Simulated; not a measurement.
Which starts lead to the lowest Sb₃S₅ cell?

Computed with an electronic-structure code, DFT PBE, scalar-relativistic, plane waves, PAW. The screen uses 420 eV, coarse Γ-centred meshes (up to 0.6 Å⁻¹ on the start cell), Gaussian smearing of 0.2 eV, tolerances of 0.08 eV/Å and 0.8 GPa and 16 steps at most, with the symmetry of each start kept. No spin polarisation. Energies are free energies per atom, good to about 0.1 eV/atom between metallic cells, end volumes are rough, and groups of ends are read at 0.1 Å.

The candidates are structure types from databases with the species swapped, cells proposed by chemical analogy and random cells on Wyckoff sites, with guessed sizes.

```csv
#,made from,sites,V start (Å³/atom)
1,random sites (F-43m),"Sb 4d, 4c, 4a; S 16e, 4b",29.7
2,Fe5Co3 cell (Im-3m),"Sb 6b; S 2a, 8c",25.2
3,random sites (P-6m2),"Sb 3j; S 3j, 1b, 1a",28.2
4,random sites (F-43m),"Sb 4b, 4a, 4d; S 16e, 4c",28.2
5,random sites (P6/mmm),"Sb 1a, 2e; S 3g, 2c",27.2
6,Yb3Ge5 cell (P-62m),"Sb 3g; S 2c, 3f",28.1
7,Ti3Al5 cell (Pmmm),"Sb 2r, 1h; S 1c, 1a, 1f, 2s",27.3
8,random sites (P4/mmm),"Sb 2h, 1c; S 4l, 1b",26.9
9,random sites (R3m),"Sb 9b; S 9b, 3a, 3a",28.3
10,Ga3Pt5 cell (Cmmm),"Sb 2a, 4j; S 2b, 4e, 4h",22.8
11,Zn5Pd3 cell (P4/mmm),"Sb 2h, 1d; S 2g, 2g, 1c",24.8
12,random sites (F-43m),"Sb 4b, 4c, 4a; S 16e, 4d",25.4
13,random sites (P4mm),"Sb 1b, 2c; S 4d, 1b",31.6
14,random sites (Cmmm),"Sb 4f, 2d; S 4l, 4l, 2a",31.5
15,Ti3Pd5 cell (P4/mmm),"Sb 2h, 1b; S 2g, 1a, 2h",27.1
16,proposed by analogy (I4/mcm),"Sb 8h, 4a; S 16l, 4c",24.8
17,random sites (P4/mmm),"Sb 2h, 1d; S 2e, 2h, 1a",31.9
18,random sites (R-3m),"Sb 6c, 3b; S 9d, 6c",26.7
19,random sites (Pm-3m),"Sb 3d; S 3c, 1a, 1b",30.2
20,random sites (I4/mmm),"Sb 4d, 2b; S 8j, 2a",25.2
21,random sites (R-3m),"Sb 3b, 6c; S 9e, 6c",29.2
22,random sites (I4/mmm),"Sb 4d, 2a; S 8i, 2b",30.7
23,random sites (P-43m),"Sb 3c; S 4e, 1b",31.3
24,proposed by analogy (P-3m1),"Sb 1b, 2d; S 2d, 2d, 1a",24.8
```

Task: Which candidates end lowest after the short relaxation, and how do the others rank?

Result: The lowest end has space group P-3m1 (No. 164) and 26.1 Å³/atom; only candidate 24 reaches it. The lowest start before relaxing, candidate 24, is that one.

| # | E start (eV/atom) | E end (eV/atom) | end group | V end (Å³/atom) | finished | same end as |
| --- | --- | --- | --- | --- | --- | --- |
| 24 | 0.02 | 0.00 | P-3m1 | 26.1 | yes | - |
| 13 | 1.02 | 0.14 | P4mm | 31.5 | yes | - |
| 16 | 0.29 | 0.16 | I4/mcm | 21.4 | yes | - |
| 9 | 1.95 | 0.30 | R3m | 24.2 | stopped early | - |
| 7 | 1.05 | 0.34 | Pmmm | 22.3 | yes | - |
| 10 | 0.63 | 0.35 | Cmmm | 20.6 | yes | - |
| 23 | 0.59 | 0.35 | P-43m | 24.3 | yes | - |
| 15 | 0.83 | 0.37 | P4/mmm | 21.0 | yes | - |
| 19 | 0.72 | 0.39 | Pm-3m | 22.6 | yes | - |
| 11 | 0.74 | 0.41 | P4/mmm | 22.6 | yes | - |
| 18 | 3.30 | 0.45 | R-3m | 39.4 | yes | - |
| 20 | 1.36 | 0.46 | I4/mmm | 34.6 | yes | - |
| 22 | 1.23 | 0.47 | I4/mmm | 35.1 | yes | 20 |
| 3 | 4.96 | 0.48 | P-6m2 | 45.4 | yes | - |
| 6 | 1.03 | 0.50 | P-62m | 21.4 | yes | - |
| 2 | 0.76 | 0.54 | Im-3m | 19.9 | yes | - |
| 21 | 1.29 | 0.68 | R-3m | 36.5 | yes | - |
| 5 | 0.78 | 0.76 | P6/mmm | 26.1 | yes | - |
| 14 | 1.59 | 0.96 | Cmmm | 37.0 | yes | - |
| 8 | 5.11 | 1.02 | P4/mmm | 35.9 | yes | - |
| 17 | 6.69 | 1.06 | P4/mmm | 44.3 | yes | - |
| 4 | 2.18 | 1.21 | F-43m | 37.1 | yes | - |
| 1 | 2.28 | 1.21 | F-43m | 37.2 | yes | 4 |
| 12 | 2.66 | 1.21 | F-43m | 36.5 | yes | 4 |

Energies count from the lowest end; groups are read at 0.1 Å. Cells stopped early, at the step cap or the time limit, are upper bounds. Ends are matched loosely, so a merged end can be a slightly distorted copy, and ends listed apart can be strained forms of one structure.

No dispersion correction is applied, so the spacing and binding between layers, chains or molecules are poorly described (P-3m1, P4mm, Pmmm), and this can change margins and order among such cells. These runs have no spin–orbit coupling, which can matter for Sb. The runs shown took about 56 CPU minutes on Intel(R) Xeon(R) Processor @ 2.50GHz (Skylake/Cascade Lake), a shared host. Some candidate types were left out of the draw beforehand, so a known form may be missing.
